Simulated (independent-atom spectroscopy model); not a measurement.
Simulated ion backscattering from a thin film (Rutherford cross sections with L'Ecuyer screening, mean atomic weights, no energy loss or resonances); ideal resolution, and atoms about as light as the ion give no peak. Conditions: 2 MeV ⁴He ions, scattering angle 160°.

Q: Which composition gives this spectrum?

```csv
energy (keV),relative intensity
1566,7.8
1615,9.5
1643,75.1
1796,100.0
```

In this model the signal per atom, relative to the largest, is 0.234 for the peak at 1566, 0.285 for the peak at 1615, 0.322 for the peak at 1643, 1.00 for the peak at 1796.

A. Nd₃CuGeSe₇
B. Nd₂Cu₃GeSe₅
C. Nd₂Cu₂GeSe₁₄
D. Nd₂Cu₂GeSe₉

A: A. Assignments: 1566 Cu, 1615 Ge, 1643 Se, 1796 Nd. Intensity over signal per atom gives Cu 7.8/0.234 ≈ 33, Ge 9.5/0.285 ≈ 33, Se 75.1/0.322 ≈ 230, Nd 100.0/1.00 ≈ 100, in the ratio 1 : 1 : 7 : 3.
